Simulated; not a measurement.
**Single run: ZnNi3N**

Launch command:

```bash
dft run input.yaml --threads 1 --pin off --max-ram 2560MiB --backend cpu --events-out ev --progress --plain --runs-dir out
```

The input file (plane waves):

```yaml
crystal:
  lattice:
    - [3.75654979, 0.0, 0.0]
    - [0.0, 3.75654979, 0.0]
    - [0.0, 0.0, 3.75654979]
  atoms:
    - { symbol: Ni, position: [0.0, 0.5, 0.5] }
    - { symbol: Ni, position: [0.5, 0.0, 0.5] }
    - { symbol: Ni, position: [0.5, 0.5, 0.0] }
    - { symbol: Zn, position: [0.0, 0.0, 0.0] }
    - { symbol: "N", position: [0.5, 0.5, 0.5] }
  symmetry: { tolerance: 0.0003 }
kpoints:
  mp_grid: { grid: [5, 5, 5], shift: [0, 0, 0] }
magnetization:
  spin_polarized: false
scf:
  occupations: { method: tetrahedron }
  convergence: { dr2_threshold: 1.0e-06 }
hamiltonian:
  pseudopotentials: { kind: paw }
  xc: r2scan
basis:
  ecutwfc: 500
  ecutrho_ratio: 4
output:
  forces: true
  stress: true
  eigenvalues: true
```

Origin of the cell: a known structure type with other elements, at an estimated volume, so it need not be a known compound.

Output (shortened):

```
Warning: output.forces, output.stress, relax.cell or npt_langevin: where a Kohn–Sham band that disperses or a degenerate level is filled in part under the method tetrahedron, the forces or th […]
Warning: scf.convergence.dr2_threshold = 1e-6 eV is looser than this run's default, which is 1e-7 eV or tighter. The error in the forces grows as the threshold's square root, so leave the key […]
Warning: output.stress: scf.convergence.dr2_threshold = 1e-6 eV is looser than the 5e-10 eV advised for a printed stress (1e-10 eV for each atom of the cell: 5). What an SCF threshold leaves […]
band count auto-derived: 44 (N_el = 71.0; filled up to band 36; 43 by the electrons, moments and atoms)
Pseudopotentials: kind: paw
Pseudopotential: Ni, paw, valence charge 18, recommended cutoff 500 eV (meta_gga), Ni.paw
Pseudopotential: Zn, paw, valence charge 12, recommended cutoff 500 eV (meta_gga), Zn.paw
Pseudopotential: N, paw, valence charge 5, recommended cutoff 500 eV (meta_gga), N.paw
Functional definition: r2SCAN
  exchange = r2scan_x(k0 = k0, k1 = k1, a1 = a1)
  correlation = r2scan_c
[… 15 lines left out …]
Initial density: superposition of atomic densities (neutral atoms: chi_scale 0, normalization atom), corrected by the library's trained network
Functional: x = r2scan, c = r2scan; τ floored in thin density (d = 2e-4 eV/Å³)
SCF iter   1: F=—  HF=-21246.967649 eV  Δρ=2.74e-2  dr2=2.34e-1  dr2_τ=1.95e-1
SCF iter   2: F=—  HF=-21247.187467 eV  Δρ=9.31e-3  dr2=2.30e-2  dr2_τ=5.84e-3  defer=28
SCF iter   3: F=—  HF=-21247.183010 eV  Δρ=9.01e-3  dr2=2.78e-2  dr2_τ=3.80e-4  defer=28
SCF iter   4: F=—  HF=-21247.181418 eV  Δρ=4.74e-3  dr2=5.82e-3  dr2_τ=2.53e-4  defer=28
SCF iter   5: F=—  HF=-21247.179863 eV  Δρ=2.49e-3  dr2=1.50e-3  dr2_τ=2.11e-5  defer=28
SCF iter   6: F=—  HF=-21247.179938 eV  Δρ=7.67e-4  dr2=2.01e-4  dr2_τ=1.81e-5  defer=28
SCF iter   7: F=—  HF=-21247.179962 eV  Δρ=4.18e-4  dr2=6.76e-5  dr2_τ=2.02e-6  defer=28
SCF iter   8: F=—  HF=-21247.179974 eV  Δρ=1.43e-4  dr2=5.95e-6  dr2_τ=4.15e-8  defer=28
SCF iter   9: F=-21247.179983 eV  HF=-21247.179983 eV  Δρ=2.22e-5  dr2=2.19e-7  dr2_τ=1.38e-8
SCF 1 converged in 9 iterations: F = -21247.179983 eV  dr2 = 2.19e-7
SCF converged after 9 iterations
Stability not checked: this state was not tested for a lower state beside it, because cold or Methfessel-Paxton smearing, or corrected tetrahedra, fill the levels in a way that the test cannot read (fill_not_monotonic; […]
Free energy (F): -21247.179983 eV
Harris-Foulkes:  -21247.179983 eV  (|F-HF|=7.74e-8)
Internal energy: -21247.174026 eV  (E = F + TS)
E sigma→0 (E₀):  -21247.179983 eV
Entropy (-TS):   -0.005957 eV (-1.191 meV/atom)
Fermi energy:    15.660061 eV
--- Per-component energies (eV) ---
  E_band       = -925.881282
  E_kinetic    = 1112.226523
  E_local      = -12967.166255  (includes V_loc(G=0)·N_el)
  E_nonlocal   = 2597.084670
  E_hartree    = 5458.000243
  E_xc         = -418.785243
  E_vxc        = -486.803688  (∫ρ·V_xc dr)
  E_paw        = -6921.619423  (= ΣΔE_a)
  E_vpaw       = -2130.549649  (= ΣTr[D̂ρ^β])
  E_aug_tail   = 0.000643  (compensation charges beyond the density's cutoff)
  E_vtau       = 33.326973  (kinetic-family band-sum trace: ∫τ·v_τ [+ j·A + Jᵃ·Aᵃ] dr)
  E_ewald      = -10105.802795
  E_core_change = -1.112389  (= ΣΔE_core)
  E_smearing   = -0.005957  (= −TS)
  Σ components = -21247.179983   (vs F -21247.179983, Δ=0.00e0)
--- Forces (eV/Å), atoms counted from 1 ---
  atom   1  Ni     0.000000    -0.000000     0.000000
  atom   2  Ni     0.000000    -0.000000     0.000000
  atom   3  Ni     0.000000     0.000000     0.000000
  atom   4  Zn    -0.000000     0.000000     0.000000
  atom   5  N      0.000000     0.000000    -0.000000
  max |Σ_I F_I| component: 0.0 eV/Å
--- Stress (GPa, compression-positive) ---
       -5.260096      -0.000000       0.000000
       -0.000000      -5.260096       0.000000
        0.000000       0.000000      -5.260096
  P = ⅓ Tr σ = -5.2601 GPa (-52.601 kbar)
```

Caveats: forces and stress under tetrahedra may miss the slope of the energy; no spin polarisation, so a magnetic state may lie lower; the SCF threshold is loose for forces; the SCF threshold is looser than advised for a stress; the k mesh is coarse if the cell is a metal.

Time: 5.2 s on 1 thread of Intel(R) Xeon(R) Platinum 8259CL CPU @ 2.50GHz (Skylake/Cascade Lake) (shared host), peak memory 0.51 GiB, from the program's own first density.
